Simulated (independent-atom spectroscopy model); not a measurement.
## X-ray reflectivity of IrO₂ / Be / CeO₂ / Ni / SrTiO₃

Model calculation of the specular X-ray reflectivity by Parratt recursion with Névot-Croce roughness and Henke factors; no beam divergence or background; θ is the grazing angle of incidence, not 2θ. Photon energy 6930.3 eV; layers from the top.

```tsv
layer	density (g/cm³)	thickness (nm)	roughness of its top (nm)
IrO₂	11.4	29.5	0.66
Be	1.82	4.26	0.36
CeO₂	6.65	44.4	0.89
Ni	8.47	10.3	0.72
SrTiO₃	5.12	substrate	0.26
```

```tsv
θ (°)	log₁₀ R
0.06	-0.01
0.07	-0.01
0.08	-0.01
0.09	-0.02
0.1	-0.02
0.11	-0.02
0.12	-0.02
0.13	-0.02
0.14	-0.03
0.15	-0.03
0.16	-0.03
0.17	-0.03
0.18	-0.03
0.19	-0.04
0.2	-0.04
0.21	-0.04
0.22	-0.04
0.23	-0.04
0.24	-0.05
0.25	-0.05
0.26	-0.05
0.27	-0.05
0.28	-0.06
0.29	-0.06
0.3	-0.06
0.31	-0.07
0.32	-0.07
0.33	-0.07
0.34	-0.08
0.35	-0.08
0.36	-0.09
0.37	-0.09
0.38	-0.10
0.39	-0.10
0.4	-0.11
0.41	-0.12
0.42	-0.13
0.43	-0.14
0.44	-0.15
0.45	-0.16
```

Away from its ends the grid shows no minima deeper than 0.02 in log₁₀ R, and log₁₀ R is -0.2 at 0.45°.
